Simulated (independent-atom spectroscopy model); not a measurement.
Calculated for a thin film: kinematic factor at the mean atomic weight, Rutherford cross section in the laboratory frame with L'Ecuyer screening, area = atoms × cross section. Energy loss, isotope splitting and nuclear resonances are left out, resolution is ideal, and atoms about as light as the ion give no peak. Conditions: 1.5 MeV ⁴He ions, scattering angle 170°.

Q: Which composition gives this spectrum?

```tsv
energy (keV)	relative intensity
829	6.8
1205	14.3
1344	100.0
```

In this model the signal per atom, relative to the largest, is 0.0456 for the peak at 829, 0.286 for the peak at 1205, 1.00 for the peak at 1344.

A. Nd₂Al₃Ge₄
B. Nd₂Al₃Ge
C. NdAlGe
D. Nd₂AlGe₆

A: B. Assignments: 829 Al, 1205 Ge, 1344 Nd. Intensity over signal per atom gives Al 6.8/0.0456 ≈ 150, Ge 14.3/0.286 ≈ 50, Nd 100.0/1.00 ≈ 100, in the ratio 3 : 1 : 2.
